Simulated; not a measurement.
According to DFT-PBE with PAW potentials, TiGa$_{2}$ in the orthorhombic phase (Fddd; Ga on 16f, Ti on 8b) relaxes to a = 5.259 Å, b = 8.198 Å, c = 9.237 Å. Against the elements it lies at -0.22 eV/atom, with no fitted shifts.

Electronic character: metallic (no gap).

The start of the workflow was typed in or built on a structure type; neither database checked (COD, Materials Project) lists it. Its standing as an ambient phase is unchecked. Symmetry was held in the PBE relaxation; its stability against distortions is not shown here. The run is not spin-polarised. Axis ratios of metals converge slowly with the k-mesh, so a and c are less sure than the volume. The references are the lowest solids computed at this level, not always the standard phases. Scalar-relativistic: spin–orbit coupling is off unless named, which matters more the heavier the elements.

Potentials: the earlier of the program's two PAW sets.
